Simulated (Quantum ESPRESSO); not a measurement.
# Electric field gradients in KHF2

```
CELL_PARAMETERS angstrom
     -2.83500     2.83500     3.40500
      2.83500    -2.83500     3.40500
      2.83500     2.83500    -3.40500
ATOMIC_POSITIONS crystal
  K  0.25000 0.25000 0.00000
  K  0.75000 0.75000 0.00000
  H  0.50000 0.00000 0.50000
  H  0.00000 0.50000 0.50000
  F  0.64325 0.14325 0.78650
  F  0.14325 0.35675 0.50000
  F  0.35675 0.85675 0.21350
  F  0.85675 0.64325 0.50000
```
The cell was made here from an entry of the Crystallography Open Database (unchecked): atoms relaxed with PBE in the measured cell (PBE without dispersion, pw.x of a modified build of Quantum ESPRESSO, symmetry kept).  Stability against distortions was not tested.

Computed: field gradients by the PAW reconstruction of the field gradient on a scalar-relativistic PBE ground state (Quantum ESPRESSO, JTH datasets), 30 Ha, k-mesh 6×6×6 through Γ.

```tsv
site	site symmetry	Vzz (a.u.)	η_Q	∣C_Q∣ (MHz)
K (atoms 1, 2)	422	under 0.02	–	under 0.27 (³⁹K)
H (atoms 3, 4)	mmm	0.072	0.03	0.049 (²H)
F (atoms 5, 6, 7, 8)	m2m	1.042	0.05	–
```

Quadrupole moments taken as inputs (sizes, barn, from the tables of PySCF and pymatgen): ³⁹K 0.0585, ²H 0.00286.

Principal values are ordered |Vxx| ≤ |Vyy| ≤ |Vzz|, η = (Vxx − Vyy)/Vzz, and C_Q = eQVzz/h is given by its size. Cores are frozen. Against all-electron runs on small test molecules, this scheme's |Vzz| missed by −3 to +1 % on H, −6 to +4 % (−29 % in KF) on F.
